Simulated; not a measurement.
ZnO (rock salt, Fm-3m), PBE in a plane-wave PAW code: ε∞ = 5.56, cell volume 20.29 Å³. Infrared-active transverse modes:

```
ω_TO (cm⁻¹)  oscillator strength S_xx (e²/amu)
-----------  ---------------------------------
204.0                                   0.4632
```

Question: Compute the static dielectric constant.

Answer: Each mode adds (4.921e7/V) S/ω²: 26.99. So ε0 = 32.5.

Question: What LO frequency does the Lyddane–Sachs–Teller relation give?

Answer: ω_LO = ω_TO √(ε0/ε∞) = 494 cm⁻¹.

This is a known high-pressure phase of the composition, computed here at zero pressure and temperature. Symmetry was held in the PBE relaxation; phonons on a q-mesh show no instability.

Potentials: the later of the program's two PAW sets.
